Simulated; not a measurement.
Input, command and steps of a relaxation.

```yaml
crystal:
  lattice:
    - [5.7404593683, 0.0, 0.0]
    - [0.0, 5.7404593683, 0.0]
    - [0.0, 0.0, 5.7404593683]
  atoms:
    - { symbol: Cr, position: [0.0, 0.0, 0.0], spin: 4.49 }
    - { symbol: Cr, position: [0.5, 0.5, 0.5], spin: 4.49 }
    - { symbol: Cl, position: [0.0, 0.5, 0.25], spin: -0.18 }
    - { symbol: Cl, position: [0.0, 0.5, 0.75], spin: -0.18 }
    - { symbol: Cl, position: [0.25, 0.0, 0.5], spin: -0.18 }
    - { symbol: Cl, position: [0.75, 0.0, 0.5], spin: -0.18 }
    - { symbol: Cl, position: [0.5, 0.75, 0.0], spin: -0.18 }
    - { symbol: Cl, position: [0.5, 0.25, 0.0], spin: -0.18 }
basis:
  ecutwfc: 420
kpoints:
  mp_grid: { grid: [4, 4, 4] }
hamiltonian:
  xc: pbe
scf:
  occupations: { method: gaussian, width: 0.1 }
  lower_state_search: "off"
output:
  forces: true
  stress: true
  eigenvalues: true
  populations: true
magnetization:
  spin_polarized: true
relax:
  adjacent_minimum: "off"
  f_tol: 0.04
  max_steps: 70
  cell: { stress_tol: 0.4 }
```

```bash
dft run input.yaml --threads 1 --pin off --max-ram 2560MiB --backend cpu --events-out ev --progress --plain --runs-dir out
```

Theory: DFT PBE, scalar-relativistic, plane waves, PAW.

Of 5 frames 5 are shown, positions in Å and forces in eV/Å; the SCF threshold varies from step to step. The basis is chosen afresh for the last frame, the zero of the energies, and at times for earlier ones too; energy and pressure step there, also at an unchanged geometry.

```xyz
8
Lattice="5.7405 0.0000 0.0000 0.0000 5.7405 0.0000 0.0000 0.0000 5.7405" Properties=species:S:1:pos:R:3:forces:R:3 pbc="T T T" step=1 free_energy_over_end_meV_per_atom=81.40 pressure_GPa=-5.52
Cr    0.0000    0.0000    0.0000    0.0000    0.0000    0.0000
Cr    2.8702    2.8702    2.8702    0.0000    0.0000    0.0000
Cl    0.0000    2.8702    1.4351    0.0000    0.0000    0.0000
Cl    0.0000    2.8702    4.3053    0.0000    0.0000    0.0000
Cl    1.4351    0.0000    2.8702    0.0000    0.0000    0.0000
Cl    4.3053    0.0000    2.8702    0.0000    0.0000    0.0000
Cl    2.8702    4.3053    0.0000    0.0000    0.0000    0.0000
Cl    2.8702    1.4351    0.0000    0.0000    0.0000    0.0000
8
Lattice="5.4580 0.0000 0.0000 0.0000 5.4580 0.0000 0.0000 0.0000 5.4580" Properties=species:S:1:pos:R:3:forces:R:3 pbc="T T T" step=2 free_energy_over_end_meV_per_atom=2.53 pressure_GPa=-1.36
Cr    0.0000    0.0000    0.0000    0.0000    0.0000    0.0000
Cr    2.7290    2.7290    2.7290    0.0000    0.0000    0.0000
Cl    0.0000    2.7290    1.3645    0.0000    0.0000    0.0000
Cl    0.0000    2.7290    4.0935    0.0000    0.0000    0.0000
Cl    1.3645    0.0000    2.7290    0.0000    0.0000    0.0000
Cl    4.0935    0.0000    2.7290    0.0000    0.0000    0.0000
Cl    2.7290    4.0935    0.0000    0.0000    0.0000    0.0000
Cl    2.7290    1.3645    0.0000    0.0000    0.0000    0.0000
8
Lattice="5.3773 0.0000 0.0000 0.0000 5.3773 0.0000 0.0000 0.0000 5.3773" Properties=species:S:1:pos:R:3:forces:R:3 pbc="T T T" step=3 free_energy_over_end_meV_per_atom=0.32 pressure_GPa=0.67
Cr    0.0000    0.0000    0.0000    0.0000    0.0000    0.0000
Cr    2.6887    2.6887    2.6887    0.0000    0.0000    0.0000
Cl    0.0000    2.6887    1.3443    0.0000    0.0000    0.0000
Cl    0.0000    2.6887    4.0330    0.0000    0.0000    0.0000
Cl    1.3443    0.0000    2.6887    0.0000    0.0000    0.0000
Cl    4.0330    0.0000    2.6887    0.0000    0.0000    0.0000
Cl    2.6887    4.0330    0.0000    0.0000    0.0000    0.0000
Cl    2.6887    1.3443    0.0000    0.0000    0.0000    0.0000
8
Lattice="5.4036 0.0000 0.0000 0.0000 5.4036 0.0000 0.0000 0.0000 5.4036" Properties=species:S:1:pos:R:3:forces:R:3 pbc="T T T" step=4 free_energy_over_end_meV_per_atom=-0.22 pressure_GPa=-0.04
Cr    0.0000    0.0000    0.0000    0.0000    0.0000    0.0000
Cr    2.7018    2.7018    2.7018    0.0000    0.0000    0.0000
Cl    0.0000    2.7018    1.3509    0.0000    0.0000    0.0000
Cl    0.0000    2.7018    4.0527    0.0000    0.0000    0.0000
Cl    1.3509    0.0000    2.7018    0.0000    0.0000    0.0000
Cl    4.0527    0.0000    2.7018    0.0000    0.0000    0.0000
Cl    2.7018    4.0527    0.0000    0.0000    0.0000    0.0000
Cl    2.7018    1.3509    0.0000    0.0000    0.0000    0.0000
8
Lattice="5.4036 0.0000 0.0000 0.0000 5.4036 0.0000 0.0000 0.0000 5.4036" Properties=species:S:1:pos:R:3:forces:R:3 pbc="T T T" step=5 free_energy_over_end_meV_per_atom=0.00 pressure_GPa=-0.04
Cr    0.0000    0.0000    0.0000    0.0000    0.0000    0.0000
Cr    2.7018    2.7018    2.7018    0.0000    0.0000    0.0000
Cl    0.0000    2.7018    1.3509    0.0000    0.0000    0.0000
Cl    0.0000    2.7018    4.0527    0.0000    0.0000    0.0000
Cl    1.3509    0.0000    2.7018    0.0000    0.0000    0.0000
Cl    4.0527    0.0000    2.7018    0.0000    0.0000    0.0000
Cl    2.7018    4.0527    0.0000    0.0000    0.0000    0.0000
Cl    2.7018    1.3509    0.0000    0.0000    0.0000    0.0000
```

The start puts this composition into another compound's structure type, which needn't suit it. At the end the space group is Pm-3n (tolerance 0.05 Å).

The run took 71 s on 1 thread of Arm Neoverse V1 (shared host), peak memory 0.52 GiB.

The k mesh is coarse. Moments started parallel, and an antiferromagnetic order may lie lower.